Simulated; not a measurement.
According to plane-wave PAW PBE, LiGaO2 in the trigonal phase (R-3m; Ga on 3a, Li on 3b, O on 6c) relaxes to a = 2.946 Å, c = 14.624 Å. Ga has 6 nearest neighbours from 2.02 Å (octahedral); Li has 6 nearest neighbours from 2.17 Å (octahedral); O has 6 nearest neighbours from 2.02 Å (octahedral). Its formation energy from the elements is -1.93 eV/atom, with no fitted shifts.

The Kohn–Sham gap is 3.77 eV (indirect). Electrons at the band edge weigh 0.35, 0.35, 0.50 mₑ (principal values).

The bulk modulus is 120 GPa.

The cell is a constructed one: a structure type filled with these elements; the Crystallography Open Database copy checked does not list it. COD files the formula under space group No. 33, so this cell is another polymorph or a model. Whether it is the stable phase at ambient conditions was not checked. The PBE relaxation kept the symmetry of its start; its stability against distortions is not shown here. The references are the lowest solids computed at this level, not always the standard phases (solids in place of the gases). Spin–orbit coupling is left out wherever it is not named.

Potentials: the later of the program's two PAW sets.
